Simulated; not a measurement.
Polymorphs of CdTe, each relaxed with PBE (plane waves, PAW):

A: rock salt (Fm-3m)
a = 6.124 Å, b = 6.124 Å, c = 6.124 Å, α = 90.00°, β = 90.00°, γ = 90.00°

```csv
atom,site,symmetry,x,y,z
Cd,4a,m-3m,0.0000,0.0000,0.0000
Te,4b,m-3m,0.5000,0.5000,0.5000
```

B: zinc blende (F-43m)
a = 6.6190 Å, b = 6.6190 Å, c = 6.6190 Å, α = 90.00°, β = 90.00°, γ = 90.00°

```csv
atom,site,symmetry,x,y,z
Cd,4a,-43m,0.0000,0.0000,0.0000
Te,4c,-43m,0.2500,0.2500,0.2500
```

Task: Order them by energy per atom at 0 K (lowest first) at the level PBE.

Result: B (+0 meV/atom), A (+179 meV/atom)

Task: Give each one's gap.

Result: A no gap; B 0.58 eV.

Not the usual ambient phase: A. All cells were relaxed under the symmetry of their starts (and spin orders); stability against distortions was not tested throughout. Scalar-relativistic: spin–orbit coupling is off unless named, which matters more the heavier the elements.

Energies hold the estimated change up to a 700 eV cutoff; steps of a few meV lie near the error of the meshes.

Potentials: the earlier of the program's two PAW sets.
